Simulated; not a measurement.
Input:

ScSiCN:
```yaml
crystal:
  lattice:
    - [3.29423, 0.00000, 0.00000]
    - [-1.64711, 2.85288, 0.00000]
    - [0.00000, 0.00000, 5.16346]
  atoms:
    - { symbol: Sc, position: [0.33333, 0.66667, 0.52473] }
    - { symbol: Si, position: [0.66667, 0.33333, 0.99492] }
    - { symbol: C, position: [0.33333, 0.66667, 0.08175] }
    - { symbol: N, position: [0.66667, 0.33333, 0.64859] }
```

This is the PBEsol-relaxed structure.

Q: All from PBEsol (plane waves, PAW), unless another level is named. Predict the static dielectric constant ε0 (ions relaxed, cell fixed).

A: 13.3 (xx = yy), 16.1 (zz).

Q: Give the Born charges (a third of the trace).

A: Sc +3.36, Si +2.90, C -3.02, N -3.25 e.

Q: Predict the electronic dielectric constant ε∞ (DFPT).

A: 8.02 (xx = yy), 7.82 (zz).

Q: Next, the largest static χ(2) component?

A: 74 pm/V.

Space group P3m1. The start of the workflow was typed in or built on a structure type; neither database checked (COD, Materials Project) lists it. Its standing as an ambient phase is unchecked. The PBEsol relaxation kept the symmetry of its start; its stability against distortions is not shown here. No spin polarisation was allowed. The volume moved by -18 % from the start of the relaxation.

Potentials: the earlier of the program's two PAW sets. The files were generated under PBE; for other functionals the program regenerates the frozen cores, and for LDA and PBEsol the local potential too.
